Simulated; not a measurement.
The cell whose phonons are given is a generated cell of Pb: the first start was made by placing the elements on the sites of a structure type, and the end was not matched to a known phase here, so it may be hypothetical. Known forms of Pb include space group No. 225.

Phonons of a relaxed structure of Pb by density-functional perturbation theory (low response-accuracy setting, no LO–TO term) at Γ and zone-boundary points with q components 0 or ½ of the primitive reciprocal vectors. These are r2SCAN (plane waves to 500 eV, PAW, scalar-relativistic) values and carry that method's errors. Γ-centred k-mesh 16×16×16, Fermi–Dirac smearing 0.05 eV. The values are rounded to 5 cm⁻¹; in metals and narrow-gap cells they move by 10 % and more with mesh and smearing.

```xyz
1
Lattice="2.1375 1.2341 2.0889 -2.1375 1.2341 2.0889 0.0000 -2.4682 2.0889" Properties=species:S:1:pos:R:3 pbc="T T T"
Pb     0.0000     0.0000     0.0000
```

Space group R-3m (No. 166).

Task: Are there soft modes? Where, and how strong?

Result: Weak imaginary modes at L (½, 0, 0) (15i cm⁻¹), F (½, ½, 0) (30i cm⁻¹); modes this soft can shift or change sign with k-mesh and smearing, and no lower structure confirms it here.

Task: Give the phonon wavenumbers.

Result: 
```csv
q,wavenumbers (cm⁻¹; i marks imaginary)
Γ,0 (×3)
"L (½, 0, 0)","15i, 15i, 85"
"F (½, ½, 0)","30i, 75, 85"
"T (½, ½, ½)","75 (×2), 90"
```

No spin polarisation in the result.
